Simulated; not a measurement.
# CdSn2Te3 and its competing phases

Level of theory: DFT PBE, scalar-relativistic, plane waves, PAW. All cells share a 420 eV cutoff and Γ-centred k meshes spaced at most about 0.3 Å⁻¹ (about 0.25 or finer for metals, 2π included). No spin polarisation.

The zero of energy is the elements' standard structures at the same level; no fitted shifts are applied. The references include grey tin.

Temperature and zero-point effects are left out. Spin–orbit coupling, which can matter for Te, is left out. The reference form of Te is held partly by dispersion forces, which this level lacks.

The competitors are the elements and 5 reference phases of this chemical system (from databases or known types: CdSn, CdSnTe2, CdTe, SnTe, SnTe3), relaxed at the same level; other known phases may be missing.

The candidate was reached from: ordered mixture on the cation sites of tungsten carbide.

```
Cd Sn Te
1.0
     3.68186    2.12573    4.04973
    -3.68186    2.12573    4.04973
     0.00000   -4.25145    4.04973
Cd Sn Te
1 2 3
Direct
  0.50000 0.50000 0.50000
  0.83554 0.83554 0.83554
  0.16447 0.16447 0.16447
  0.00000 0.33633 0.66367
  0.33633 0.66367 0.00000
  0.66367 0.00000 0.33633
```

Question: Is it stable, and against what?

Answer: Not stable. Its formation energy is -0.167 eV/atom. The lowest competing mixture at this composition is this:

```csv
phase,space group,source,share of atoms,ΔE_f (eV/atom)
CdTe,F-43m (No. 216),COD,0.3333,-0.464
SnTe,Fm-3m (No. 225),Materials Project,0.6667,-0.288
```

The mixture lies at -0.347 eV/atom, and the candidate lies 180 meV/atom above it. The candidate matches no cell in the subsets of the Crystallography Open Database and the Materials Project at hand. Checks: imaginary modes at Γ (to 37i cm⁻¹). So it is a saddle point, neither stable nor metastable.
